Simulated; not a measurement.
NaNbO3 (space group P4/mbm)

```xyz
10
Lattice="5.4780 0.0000 0.0000 0.0000 5.4780 0.0000 0.0000 0.0000 3.9606" Properties=species:S:1:pos:R:3 pbc="T T T"
Na     0.0000     2.7390     1.9803
Na     2.7390     0.0000     1.9803
Nb     2.7390     2.7390     0.0000
Nb     0.0000     0.0000     0.0000
O      4.4013     3.8156     0.0000
O      1.0766     1.6623     0.0000
O      1.6623     4.4013     0.0000
O      3.8156     1.0766     0.0000
O      0.0000     0.0000     1.9803
O      2.7390     2.7390     1.9803
```

The slice is a (-1 1 0) plane (indices of the conventional cell) through the point (0.500, 0.500, 0.500) (fractional), spanned by u = [001] and v = [110] in vectors of this cell: u (3.96 Å) and v (7.75 Å, at 90° to u). It covers one period; positions are fractions (u, v).

Method: r2SCAN (plane waves to 500 eV, PAW, scalar-relativistic). k mesh 6×6×8. Inside the PAW spheres the values are not all-electron values, and peaks at nuclei hang on which shells count as valence. NaNbO3 is run without spin polarisation. NaNbO3 was relaxed with its symmetry unable to fall. This is one of several known forms of NaNbO3; the measured ambient cells at hand have space group No. 57.

Around which element is the density of the lowest conduction band (whole band as if filled, smooth part) largest on this plane?

Nb. Mean over a disc round each atom, of radius 0.45 times the shortest bond: Nb 0.058, O 0.009 e/Å³.

Around which element is the density of the highest valence band (whole band, smooth part) largest on this plane?

O. Mean over a disc round each atom, of radius 0.45 times the shortest bond: O 0.048, Nb 0.002 e/Å³.

What is the valence density on the shortest Nb–O line in this plane (1.98 Å), at its minimum between the atoms?

0.91 e/Å³.

Sketch the density of the lowest conduction band (whole band as if filled, smooth part) on this plane as a map.


```
|1111000022665500556622000011|
|1111001144998833889944110011|
|0000001122555533555522110000|
|0000000011221111112211000000|
|0000000000001111110000000000|
|0000000000001122110000000000|
|0000000000002233220000000000|
|0000000000001122110000000000|
|0000000000001111110000000000|
|0000000011221111112211000000|
|0000001122555533555522110000|
|1111001144998833889944110011|
|1111000022665500556622000011|
|0000000000000000000000000000|
|1111000022665500556622000011|
|1111001144998833889944110011|
|0000001122555533555522110000|
|0000000011221111112211000000|
|0000000000001111110000000000|
|0000000000001122110000000000|
|0000000000002233220000000000|
|0000000000001122110000000000|
|0000000000001111110000000000|
|0000000011221111112211000000|
|0000001122555533555522110000|
|1111001144998833889944110011|
|1111000022665500556622000011|
|0000000000000000000000000000|
```
Scale: ten equal steps from 0.000 (start of '0') to 0.120 (end of '9'), in the order '0123456789'. Values: density of the lowest conduction band (whole band as if filled, smooth part) in e/Å³. The map has 14 points along u (two characters each, u = 0 at the left) and 28 along v (v = 0 in the bottom row).
